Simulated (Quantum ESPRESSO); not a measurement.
**Band energies of GaSb**

```
GaSb
1.0
    4.30904     0.00000     0.00000
   -2.15452     3.73174     0.00000
    0.00000     0.00000     7.09208
Ga Sb
2 2
Cartesian
  2.15452   1.24391   3.54874
  0.00000   2.48782   0.00270
  2.15452   1.24391   6.20217
  0.00000   2.48782   2.65613
```

norm-conserving PBE (Quantum ESPRESSO, 80 Ry, without SOC); path ΓMKΓALHA,LM,KH; energies in eV from the valence-band maximum.

```
k (1/Å)  point  band 24  band 25  band 26  band 27  band 28  band 29  band 30  band 31
-------  -----  -------  -------  -------  -------  -------  -------  -------  -------
0.00         Γ    -1.29    -1.29    -0.20     0.00     0.00     0.06     0.13     2.53
0.36              -3.44    -3.03    -1.96    -0.88    -0.58     1.13     1.71     3.30
0.72              -5.49    -3.99    -2.61    -2.21    -1.21     0.82     1.68     3.39
0.84         M    -5.77    -3.93    -2.66    -2.37    -1.25     0.79     1.65     3.37
1.08              -5.86    -3.95    -3.25    -2.50    -2.15     2.25     2.27     2.91
1.33         K    -6.32    -4.26    -2.97    -2.97    -2.74     1.73     3.97     3.97
1.44              -5.99    -4.17    -3.27    -2.64    -2.64     1.83     3.61     3.93
1.76              -4.32    -3.82    -3.04    -1.55    -1.44     2.30     2.34     3.16
2.08              -2.50    -1.82    -1.61    -0.42    -0.30     1.21     1.26     2.47
2.30         Γ    -1.29    -1.29    -0.20     0.00     0.00     0.06     0.13     2.53
2.41              -1.25    -1.25    -1.12    -0.07    -0.07     0.17     0.83     2.60
2.74         A    -4.17    -0.76    -0.76    -0.76    -0.76     0.79     0.79     3.38
3.06              -4.56    -2.19    -2.19    -1.28    -1.28     1.66     1.66     3.50
3.37              -6.08    -2.32    -2.32    -1.94    -1.94     0.94     0.94     2.62
3.58         L    -6.62    -2.19    -2.19    -2.08    -2.08     0.74     0.74     2.26
3.68              -6.62    -2.45    -2.45    -1.99    -1.99     0.90     0.90     2.39
3.97              -6.69    -3.56    -3.56    -1.78    -1.78     1.40     1.40     4.07
4.07         H    -6.72    -3.65    -3.65    -1.75    -1.75     1.39     1.39     4.01
4.25              -6.53    -3.40    -3.40    -1.86    -1.86     1.50     1.50     4.13
4.51              -5.50    -2.42    -2.42    -2.22    -2.22     2.07     2.07     3.35
4.78              -4.41    -1.97    -1.97    -1.24    -1.24     1.93     1.93     3.04
5.04         A    -4.17    -0.76    -0.76    -0.76    -0.76     0.79     0.79     3.38
5.04         L    -6.62    -2.19    -2.19    -2.08    -2.08     0.74     0.74     2.26
5.26              -6.10    -3.36    -2.51    -1.94    -1.54     0.82     0.90     2.92
5.49         M    -5.77    -3.93    -2.66    -2.37    -1.25     0.79     1.65     3.37
5.49         K    -6.32    -4.26    -2.97    -2.97    -2.74     1.73     3.97     3.97
5.93         H    -6.72    -3.65    -3.65    -1.75    -1.75     1.39     1.39     4.01
```

The PBE gap is direct, 0.06 eV at Γ.

Without spin-orbit coupling, band edges of such heavy elements can be off by tenths of an eV. So small a PBE gap in heavy elements may be inverted, where one-shot corrections to single bands mislead.

Geometry relaxed with PBEsol.

This is not the ordinary phase of the substance; no match was found in the copy of COD used, and its stability was not checked.
